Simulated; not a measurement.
# MoIr₃ and its competing phases

These are results of DFT PBE, scalar-relativistic, plane waves, PAW, not measurements. Settings: cutoff 420 eV, Γ-centred meshes spaced at most about 0.3 Å⁻¹, and about 0.25 Å⁻¹ or finer for metals (2π included), Gaussian smearing. No spin polarisation.

The zero of energy is the elements' standard structures at the same level; no fitted shifts are applied.

Temperature and zero-point effects are left out. Spin–orbit coupling, which can matter for Ir, is left out.

The competitors are the elements and 4 reference phases of this chemical system (from databases or known types: Mo3Ir, MoIr, MoIr3, MoIr4), relaxed at the same level; other known phases may be missing.

The candidate was reached from: random cell.

```
CELL_PARAMETERS angstrom
2.19651 1.26815 3.65160
-2.19651 1.26815 3.65160
0.00000 -2.53631 3.65160
ATOMIC_POSITIONS crystal
Mo 0.00000 0.00000 0.00000
Ir 0.73793 0.73793 0.73793
Ir 0.26207 0.26207 0.26207
Ir 0.50000 0.50000 0.50000
```

Q: Is it stable, and against what?

A: Not the lowest form: another structure of the same formula lies lower. Its formation energy is 0.309 eV/atom. The lowest competing phase at this composition is this:

```json
{"phase": "MoIr3", "space group": "P6_3/mmc (No. 194)", "source": "Materials Project", "share of atoms": "1.0000", "ΔE_f (eV/atom)": "-0.339"}
```

The candidate lies 0.65 eV/atom above this phase. The candidate matches no cell in the subsets of the Crystallography Open Database and the Materials Project at hand. The margin is far too high for a likely synthesis.
